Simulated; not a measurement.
Input:

A bilayer cut from bulk As (A7 type, space group R-3m), in the bulk's stacking and in-plane cell, with 15 Å of vacuum. The upper layer (atoms 3 to 4) slides over the lower.

```
As
1.0
    3.78346     0.00000     0.00000
    1.89173     3.27657     0.00000
    0.00000     0.00000    19.65592
As
4
Direct
  0.66667   0.66667   0.37930
  0.00000   0.00000   0.44576
  0.33333   0.33333   0.55424
  0.66667   0.66667   0.62070
```

In-plane vectors a = (3.783, 0.000) Å, b = (1.892, 3.277) Å, area 12.40 Å². The shift is s times the vector a + b (length 6.553 Å), so s = 1 restores the start. Atoms relax along the normal only. γ = [E(shift) − E(0)] / area.

All values below come from PBE-D3(BJ) (plane waves to 420 eV, PAW, scalar-relativistic). k mesh 10×10×1 (Γ-centred), Fermi-Dirac smearing 0.05 eV. E is the zero-smearing estimate. As was relaxed with its symmetry unable to fall. γ is measured from zero shift.

The scan covers s from 0.000 to 0.917 in 12 points.

Q: Does γ have a local minimum between the ends of the line, and at which s?

A: s = 0.333.

Q: At which s is γ highest?

A: s = 0.667.

Q: What is γ at the local minimum s = 0.333?

A: 265 mJ/m².

Q: What is the highest γ among twelve even steps of s?

A: 435 mJ/m².

Q: Which atoms are eclipsed at s = 0.667?

A: As above As.

(The slope of γ gives the shear force per area between the displaced halves; near zero shift its curvature is an elastic stiffness.)
